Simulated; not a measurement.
Question: Each is relaxed and computed with an electronic-structure code at the r²SCAN level (PAW). Which is the only metal?
(A) SiNi2, P6_3/mmc (Si on 2d, Ni on 2c, Ni on 2a)
(B) SiC, P6_422 (Si on 3c, C on 3d)
(C) ZnCu2SiTe4, I-42m (Zn on 2a, Si on 2b, Cu on 4d, Te on 8i)
(D) SiO2, P3_121 (Si on 3b, O on 6c)

Answer: A, SiNi2, P6_3/mmc (Si on 2d, Ni on 2c, Ni on 2a). SiNi2: metal; SiC: gap 1.18 eV (indirect); SiO2: gap 6.60 eV (indirect); ZnCu2SiTe4: gap 0.50 eV (indirect). Typed or built starts, not in the databases checked: SiC, P6_422 (Si on 3c, C on 3d). Not the usual ambient phase: SiC, P6_422 (Si on 3c, C on 3d). Standing as an ambient phase not checked: SiNi2, P6_3/mmc (Si on 2d, Ni on 2c, Ni on 2a); ZnCu2SiTe4, I-42m (Zn on 2a, Si on 2b, Cu on 4d, Te on 8i). All cells were relaxed under the symmetry of their starts (and spin orders); stability against distortions was not tested throughout. Rows with no word on spin ran without spin polarisation. Scalar-relativistic: spin–orbit coupling is off unless named, which matters more the heavier the elements.

Potentials: the later of the program's two PAW sets.
